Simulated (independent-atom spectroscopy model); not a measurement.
Simulated without chemical shifts from Dirac-Slater cross sections, dipole angular factors and TPP-2M paths; analyser transmission is flat. The TPP-2M gap parameter is set to 0, which shortens the paths if the solid is an insulator. Listed are full shells bound by more than 14 eV, with kinetic energy above 150 eV and area above 1 % of the strongest (a doublet is listed only if both partners pass the cuts on binding and kinetic energy, and then whole if its stronger partner passes 1 %); Auger lines and the 2s levels of N, O and F are left out, and shallow levels are bands in real solids. Conditions: photon energy 1253.6 eV, 45° between source and analyser; density 3.338 g/cm³.

Question: Which composition gives this spectrum?

```csv
binding energy (eV),relative intensity
15.3,5.1
16.3,2.6
30.5,2.8
47.2,18.9
82.3,7.3
112.0,37.3
113.0,25.5
239.1,42.6
248.7,21.7
326.7,15.8
532.0,100.0
638.7,74.2
649.9,37.8
769.1,23.2
```

In this model the signal per atom, relative to the largest, is 0.574 for the peak at 239.1, 1.00 for the peak at 638.7, 0.337 for the peak at 532.0.

A. Rb₂MnO₄
B. RbMnO₂
C. RbMnO₄
D. Rb₃MnO₃

Answer: C. Assignments: 15.3 Rb 4p3/2, 16.3 Rb 4p1/2, 30.5 Rb 4s, 47.2 Mn 3p, 82.3 Mn 3s, 112.0 Rb 3d5/2, 113.0 Rb 3d3/2, 239.1 Rb 3p3/2, 248.7 Rb 3p1/2, 326.7 Rb 3s, 532.0 O 1s, 638.7 Mn 2p3/2, 649.9 Mn 2p1/2, 769.1 Mn 2s. Intensity over signal per atom gives Rb 42.6/0.574 ≈ 74, Mn 74.2/1.00 ≈ 74, O 100.0/0.337 ≈ 300, in the ratio 1 : 1 : 4.
